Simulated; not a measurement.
Ta5Si3:
```
CELL_PARAMETERS angstrom
     -3.27821     3.27821     5.96564
      3.27821    -3.27821     5.96564
      3.27821     3.27821    -5.96564
ATOMIC_POSITIONS crystal
  Ta 0.01447 0.18512 0.50000
  Ta 0.98553 0.81488 0.50000
  Ta 0.18512 0.68512 0.17065
  Ta 0.81488 0.31488 0.82935
  Ta 0.68512 0.51447 0.50000
  Ta 0.31488 0.48553 0.50000
  Ta 0.51447 0.01447 0.82935
  Ta 0.48553 0.98553 0.17065
  Ta 0.50000 0.50000 0.00000
  Ta 0.00000 0.00000 0.00000
  Si 0.13018 0.63018 0.76035
  Si 0.86982 0.36982 0.23965
  Si 0.63018 0.86982 0.50000
  Si 0.36982 0.13018 0.50000
  Si 0.75000 0.75000 0.00000
  Si 0.25000 0.25000 0.00000
```

Relaxed with PBE. Special points in fractions of this cell's reciprocal vectors: Γ (0.000, 0.000, 0.000); X (0.000, 0.000, 0.500); P (0.250, 0.250, 0.250); N (0.000, 0.500, 0.000); M (0.500, 0.500, -0.500); S (0.325, 0.675, -0.325); S0 (-0.325, 0.325, 0.325); R (-0.151, 0.151, 0.500); G (0.500, 0.500, -0.151).

Task: List the band energies nearest the Fermi level at these points for PBE (plane waves, PAW).

Result: In eV from the Fermi level; about four levels below and three above (degenerate sets whole), none deeper than 8.9 eV; points with the same levels are listed once.

```csv
k,below,above
Γ,-1.06 -1.01 -0.60 -0.60,0.45 0.45 0.52
X,-1.29 -1.15 -0.75 -0.28,0.07 0.70 0.92
P,-1.52 -1.52 -1.01 -1.01,0.18 0.18 1.02 1.02
N,-1.42 -1.42 -1.30 -1.30,0.41 0.41 0.57 0.57
M,-0.55 -0.28 -0.28 -0.28,0.03 0.16 0.16
S,-1.27 -1.03 -1.02 -1.01,0.02 0.39 0.47 0.47
R,-0.88 -0.76 -0.41 -0.12,0.40 0.48 1.21
```

Space group I4/mcm. The first step of the workflow began from a Materials Project structure, measured or hypothetical; the Crystallography Open Database files this formula in space group No. 140, but the cells were not matched. Its standing as an ambient phase is unchecked. Symmetry was held in the PBE relaxation; its stability against distortions is not shown here. No spin polarisation was allowed. Spin–orbit coupling is left out wherever it is not named.

Potentials: the later of the program's two PAW sets.
